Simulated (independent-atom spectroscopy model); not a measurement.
Simulated for a thin foil from relativistic binary-encounter-Bethe cross sections with tabulated yields, Coster-Kronig feeding and branching; no absorption or detector response. Only a fixed set of main lines is modelled (Kα, Kβ; from Sc Lℓ, Lη, Lα, Lβ1-4,6,15, Lγ1-3; from Gd Mα and Mβ, which are rough), and Siegbahn partners within 80 eV are merged at their weighted mean. Lines under 0.5 % are left out. Conditions: 80 keV beam, spectrum up to 40 keV.

Task: Every element of the compound shows at least one peak. Which elements are present, and in what ratio?

```
energy (keV)  relative intensity
       0.525               100.0
       1.902                 3.0
       1.996                0.88
       2.166                78.9
       2.257                28.3
       2.312                0.50
       2.329                 6.4
       2.367                 1.9
       2.462                0.70
       2.664                0.96
      16.521                 8.9
      16.615                17.0
      18.617                 4.3
      18.952                0.64
```

In this model the signal per atom, relative to the largest, is 0.507 for the peak at 0.525, 1.00 for the peak at 2.166.

Result: Nb₂O₅. Assignments: 0.525 O Kα1,2, 1.902 Nb Lℓ, 1.996 Nb Lη, 2.166 Nb Lα1,2, 2.257 Nb Lβ1, 2.312 Nb Lβ6, 2.329 Nb Lβ3,4, 2.367 Nb Lβ2,15, 2.462 Nb Lγ1, 2.664 Nb Lγ2,3, 16.521 Nb Kα2, 16.615 Nb Kα1, 18.617 Nb Kβ1,3, 18.952 Nb Kβ2. Intensity over signal per atom gives O 100.0/0.507 ≈ 200, Nb 78.9/1.00 ≈ 79, in the ratio 5 : 2.
